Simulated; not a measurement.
Input:

Input:
```yaml
crystal:
  lattice:
    - [-1.6594846823, 1.6594846823, 1.6594846823]
    - [1.6594846823, -1.6594846823, 1.6594846823]
    - [1.6594846823, 1.6594846823, -1.6594846823]
  atoms:
    - { symbol: Ta, position: [0.0, 0.0, 0.0] }
kpoints:
  mp_grid: { grid: [17, 17, 17] }
  band_path:
    path:
      - [[0.0, 0.0, 0.0], [0.5, -0.5, 0.5], [0.0, 0.0, 0.5], [0.0, 0.0, 0.0], [0.25, 0.25, 0.25], [0.5, -0.5, 0.5]]  # Γ-H-N-Γ-P-H
      - [[0.25, 0.25, 0.25], [0.0, 0.0, 0.5]]  # P-N
    npoints: 18
basis: { xc_grid: 2 }
hamiltonian:
  xc: pbe
  pseudopotentials: { kind: paw }
scf:
  n_extra_bands: 8
  convergence: { dr2_threshold: 0.0000000001 }
  occupations: { method: gaussian, width: 0.1 }
checkpoint: { write: metal.run }
output:
  forces: true
  stress: true
  eigenvalues: true
  cutoff_correction: 700 eV
  dos:
    e_range: [-15.0, 12.0]
    de: 0.05
    nscf_kmesh: { grid: [26, 26, 26] }
    projected: { site_lists: { cell: [Ta] } }
```

Output (shortened):

```
Pseudopotential: Ta, paw, valence charge 13
Functional definition: PBE
Crystal: 1 atoms, lattice volume = 18.280 Å³
Basis set: ecut = 420 eV, 369 PW (Γ), exchange–correlation on 40×40×40 points (8 copies of the dense FFT grid, shifted against one another)
Bands: 15, of which v1, the nominal top of the filled ones, is band 7 counted from 1 (6 counted from 0)
Symmetry: 48 space group operations
Space group: Im-3m (ITA 229), of the structure as read, at distance tolerance 2.6e-5 Å
k-points: 165 of 4913
SCF iter   1: F=—  HF=-9932.254885 eV  |F-HF|=—  |Δ(HF+E_count)|=         —  Δρ=2.12e-3  dr2=2.43e-4  ethr=1.77e-3  ⟨swp⟩=5.2  Hψ=12654  notcnv=0  defer=215
preconditioner: auto → none
SCF iter   2: F=—  HF=-9932.254636 eV  |F-HF|=—  |Δ(HF+E_count)|=   2.48e-4  Δρ=1.05e-3  dr2=7.72e-5  ethr=1.87e-6  ⟨swp⟩=2.2  Hψ=4699  notcnv=0  defer=221
SCF iter   3: F=—  HF=-9932.254695 eV  |F-HF|=—  |Δ(HF+E_count)|=   5.93e-5  Δρ=4.26e-4  dr2=1.03e-5  ethr=5.94e-7  ⟨swp⟩=1.2  Hψ=2139  notcnv=0  defer=221
SCF iter   4: F=—  HF=-9932.254707 eV  |F-HF|=—  |Δ(HF+E_count)|=   1.20e-5  Δρ=3.80e-5  dr2=1.32e-7  ethr=7.90e-8  ⟨swp⟩=1.9  Hψ=2445  notcnv=0  defer=221
SCF iter   5: F=—  HF=-9932.254707 eV  |F-HF|=—  |Δ(HF+E_count)|=   2.64e-7  Δρ=1.57e-5  dr2=2.81e-8  ethr=1.02e-9  ⟨swp⟩=1.2  Hψ=2149  notcnv=0  defer=221
SCF iter   6: F=—  HF=-9932.254707 eV  |F-HF|=—  |Δ(HF+E_count)|=   1.11e-8  Δρ=2.59e-6  dr2=8.81e-10  ethr=2.16e-10  ⟨swp⟩=1.4  Hψ=2188  notcnv=0  defer=221
SCF iter   7: F=-9932.254707 eV  HF=-9932.254707 eV  |F-HF|=4.91e-11  |Δ(HF+E_count)|=  3.98e-10  Δρ=7.91e-7  dr2=9.62e-11  ethr=1.00e-12  ⟨swp⟩=8.4  Hψ=9050  notcnv=0
SCF 1 converged in 7 iterations: F = -9932.254707 eV  dr2 = 9.62e-11
NSCF: frozen V_eff on 110 k-points
NSCF: frozen V_eff on 511 k-points
SCF converged after 7 iterations
Free energy (F): -9932.254707 eV
Harris-Foulkes:  -9932.254707 eV  (|F-HF|=4.91e-11)
Internal energy: -9932.247909 eV  (E = F + TS)
E sigma→0 (E₀):  -9932.251308 eV
Entropy (-TS):   -0.006798 eV (-6.798 meV/atom)
Estimated correction to a cutoff of 700 eV: -0.000869 eV
Fermi energy:    18.334587 eV
--- Per-component energies (eV) ---
  E_band       = -107.512665
  E_kinetic    = 365.611169
  E_local      = -555.919043  (includes V_loc(G=0)·N_el)
  E_nonlocal   = 14.740142
  E_hartree    = 192.444589
  E_xc         = -218.345294
  E_vxc        = -203.896923  (∫ρ·V_xc dr)
  E_paw        = -8396.597286  (= ΣΔE_a)
  E_vpaw       = -112.937107  (= ΣTr[D̂ρ^β])
  E_aug_tail   = 0.000133  (compensation charges beyond the density's cutoff)
  E_ewald      = -1334.182318
  E_smearing   = -0.006798  (= −TS)
  E_closure    = 0.000000  (closes the sum)
  Σ components = -9932.254707   (vs F -9932.254707, Δ=0.00e0)
  [band-id]    e_kinetic+e_local+e_nonlocal+2·e_hartree+e_vxc+e_vpaw+e_augmentation_tail = -107.512451   (vs E_band -107.512665, Δ=2.14e-4)
--- Forces (eV/Å), atoms counted from 1 ---
  atom   1  Ta     0.00000000     0.00000000     0.00000000
  max |Σ_I F_I| component: 0.0 eV/Å
--- Stress (GPa, compression-positive) ---
        0.000005       0.000000       0.000000
        0.000000       0.000005       0.000000
        0.000000       0.000000       0.000005
  P = ⅓ Tr σ = 0.0000 GPa (0.000 kbar)
--- Band table (eV; the first three rows and the last of 165) ---
  k-point 0: bands = ["-48.7827", "-14.7508", "-14.7508", "-14.7508", "10.4867", "19.0642", "19.0642", "19.0642", "22.2867", "22.2867", "32.8905", "32.8905", "32.8905", "43.9687", "43.9687"]
  k-point 1: bands = ["-48.7790", "-14.7917", "-14.7635", "-14.7510", "10.6382", "18.9651", "19.0361", "19.2131", "22.1243", "22.2869", "33.0270", "33.1528", "33.2898", "42.4639", "43.2584"]
  k-point 2: bands = ["-48.7686", "-14.9078", "-14.7997", "-14.7516", "11.0755", "18.6949", "18.9138", "19.6546", "21.7991", "22.2969", "33.3626", "33.9110", "34.2835", "40.5784", "41.7305"]
  k-point 164: bands = ["-48.5945", "-15.5343", "-15.5271", "-15.5271", "14.6529", "14.6703", "24.5290", "24.5290", "24.9709", "26.5387", "27.4114", "27.4114", "34.0420", "40.8387", "40.9727"]
```

Cost: about 9 core-seconds (a rough figure) on shared cores.

Symmetry was held in the PBE relaxation. No spin polarisation was allowed. Spin–orbit coupling is left out wherever it is not named.

Potentials: the later of the program's two PAW sets.

The program is a plane-wave DFT code.
